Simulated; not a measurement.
Input:

Cs3HSe2O8:
```yaml
crystal:
  lattice:
    - [5.30261, 3.09119, 0.00000]
    - [-5.30261, 3.09119, 0.00000]
    - [-3.10647, 0.00000, 7.57430]
  atoms:
    - { symbol: Cs, position: [0.80144, 0.19856, 0.39394] }
    - { symbol: Cs, position: [0.19856, 0.80144, 0.60606] }
    - { symbol: Cs, position: [0.00000, 0.00000, 0.00000] }
    - { symbol: H, position: [0.50000, 0.50000, 0.00000] }
    - { symbol: Se, position: [0.57284, 0.42716, 0.76162] }
    - { symbol: Se, position: [0.42716, 0.57284, 0.23838] }
    - { symbol: O, position: [0.71690, 0.28310, 0.73312] }
    - { symbol: O, position: [0.28310, 0.71690, 0.26688] }
    - { symbol: O, position: [0.60922, 0.39078, 0.98335] }
    - { symbol: O, position: [0.39078, 0.60922, 0.01665] }
    - { symbol: O, position: [0.26389, 0.29743, 0.68530] }
    - { symbol: O, position: [0.73611, 0.70257, 0.31470] }
    - { symbol: O, position: [0.29743, 0.26389, 0.31470] }
    - { symbol: O, position: [0.70257, 0.73611, 0.68530] }
```

This is the LDA-relaxed structure. x, y and z are the axes in which the lattice vectors are written.

All from LDA in a plane-wave PAW code, unless another level is named. Give the Born charges (a third of the trace).

Cs +1.38 to +1.44, H +0.97, Se +3.23, O -1.62 to -1.39 e.

What about the electronic dielectric constant ε∞ (DFPT)?

2.90 (xx), 2.84 (yy), 2.78 (zz).

Space group C2/m. The workflow started from a Materials Project entry (that database holds measured and hypothetical structures alike); the Crystallography Open Database files this formula in space group No. 12, but the cells were not matched. Its standing as an ambient phase is unchecked. The cell was relaxed with LDA under the symmetry of its start; of distortions, only those at the zone centre were tested, and one mode there is weakly imaginary. Spin–orbit coupling is left out wherever it is not named.

Potentials: the later of the program's two PAW sets.
